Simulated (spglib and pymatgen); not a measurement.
## C structure problem

A powder of C is trigonal.

Simulated powder pattern, Cu Kα, λ = 1.54184 Å (kinematic, ideal powder, no thermal factors, no anomalous dispersion; the 18 strongest lines at most, above 1 %, up to 2θ = 90°):

```json
[
 {"2θ (°)": "10.68", "I/Imax (%)": "3.1"},
 {"2θ (°)": "21.46", "I/Imax (%)": "100"},
 {"2θ (°)": "32.43", "I/Imax (%)": "1.3"},
 {"2θ (°)": "42.48", "I/Imax (%)": "5.8"},
 {"2θ (°)": "42.97", "I/Imax (%)": "2.1"},
 {"2θ (°)": "43.72", "I/Imax (%)": "8.2"},
 {"2θ (°)": "44.87", "I/Imax (%)": "1.0"},
 {"2θ (°)": "46.26", "I/Imax (%)": "3.4"},
 {"2θ (°)": "49.82", "I/Imax (%)": "3.5"},
 {"2θ (°)": "51.96", "I/Imax (%)": "1.5"},
 {"2θ (°)": "65.54", "I/Imax (%)": "1.3"},
 {"2θ (°)": "67.90", "I/Imax (%)": "1.3"},
 {"2θ (°)": "77.39", "I/Imax (%)": "3.1"},
 {"2θ (°)": "81.43", "I/Imax (%)": "5.3"}
]
```

What lattice and cell parameters give these lines?

Centring R, a = 2.466 Å, b = 2.466 Å, c = 24.848 Å, α = 90.00°, β = 90.00°, γ = 120.00°. Lines: 10.68° (0003), 21.46° (0006), 32.43° (0009), 42.48° (1 0 -1 1), 42.97° (0 1 -1 2), 43.72° (0 0 0 12), 44.87° (1 0 -1 4), 46.26° (0 1 -1 5), 49.82° (1 0 -1 7), 51.96° (0 1 -1 8), 65.54° (1 0 -1 13), 67.90° (0 0 0 18), 77.39° (1 1 -2 0), 81.43° (1 1 -2 6). The structure behind the pattern has space group R-3m, hexagonal axes (No. 166); the lines alone need not fix it.

The structure is the DFT-relaxed one (GGA, GGA+U or r2SCAN) of Materials Project entry mp-2516584. By spglib and pymatgen, symprec 0.01 Å.
